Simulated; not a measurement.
Ge3H2:
```xyz
10
Lattice="4.0661 0.0000 0.0000 0.0000 5.7447 0.0000 0.0000 0.0000 39.0000" Properties=species:S:1:pos:R:3 pbc="T T F"
Ge     3.0496     5.0473    17.5125
Ge     1.0165     0.6974    17.5125
Ge     1.0165     2.1580    19.5000
Ge     3.0496     3.5866    19.5000
Ge     3.0496     5.0473    21.4875
Ge     1.0165     0.6974    21.4875
H      3.0496     4.1545    16.2383
H      1.0165     1.5901    16.2383
H      3.0496     4.1545    22.7617
H      1.0165     1.5901    22.7617
```
The layer is periodic in x and y and isolated along z.

Relaxed with PBE.

**Question.** All from the unnamed program at the PBE level (PAW), unless another level is named. Give the band gap.

**Answer.** 1.08 eV (indirect).

**Question.** And the ionisation potential (Kohn–Sham)?

**Answer.** 4.60 eV.

**Question.** Give the hole effective mass with spin–orbit coupling, in the valley at Γ.

**Answer.** 0.072 along x, 0.48 along y (mₑ).

**Question.** What about the gap with spin–orbit coupling?

**Answer.** 1.07 eV.

Space group Pmma (H-ended (110) sheet of 3 planes). The layer was typed in or built on a layer type; whether it exists free-standing was not checked. Symmetry was held in the PBE relaxation; whether a distortion lowers the energy is not shown. Scalar-relativistic: spin–orbit coupling is off unless named, which matters more the heavier the elements.

Potentials: the later of the program's two PAW sets.
